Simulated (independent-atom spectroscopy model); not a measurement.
# X-ray reflectivity of V / BaTiO₃ / Pt / GaN

Simulated: specular X-ray reflectivity by Parratt recursion with Névot-Croce roughness and Henke factors; no beam divergence or background; θ is the grazing angle of incidence, not 2θ. Photon energy 6930.3 eV; layers from the top.

| layer | density (g/cm³) | thickness (nm) | roughness of its top (nm) |
| --- | --- | --- | --- |
| V | 5.56 | 12.4 | 0.97 |
| BaTiO₃ | 5.57 | 9.19 | 0.43 |
| Pt | 20.25 | 21.2 | 0.59 |
| GaN | 6.15 | substrate | 0.23 |

```
θ (°)  log₁₀ R
 0.08    -0.02
 0.11    -0.03
 0.14    -0.05
 0.17    -0.06
  0.2    -0.07
 0.23    -0.09
 0.26    -0.11
 0.29    -0.14
 0.32    -0.18
 0.35    -0.25
 0.38    -0.44
 0.41    -1.21
 0.44    -0.92
 0.47    -0.54
  0.5    -0.62
 0.53    -0.90
 0.56    -0.92
 0.59    -0.66
 0.62    -0.61
 0.65    -0.75
 0.68    -1.13
 0.71    -1.50
 0.74    -1.39
 0.77    -1.32
  0.8    -1.55
 0.83    -1.75
 0.86    -1.74
 0.89    -1.89
 0.92    -2.07
 0.95    -2.22
 0.98    -2.49
 1.01    -2.28
 1.04    -2.04
 1.07    -2.10
  1.1    -2.41
 1.13    -2.83
 1.16    -3.33
 1.19    -3.40
 1.22    -2.68
 1.25    -2.42
 1.28    -2.47
 1.31    -2.77
 1.34    -3.29
 1.37    -4.16
  1.4    -4.05
 1.43    -3.12
 1.46    -2.79
 1.49    -2.77
 1.52    -3.00
 1.55    -3.49
```

The reflectivity stays below one half from 0.38° on. Away from its ends the grid shows 6 minima deeper than 0.02 in log₁₀ R, and log₁₀ R is -3.5 at 1.55°. Above the critical angle this step would barely resolve the fastest fringes.
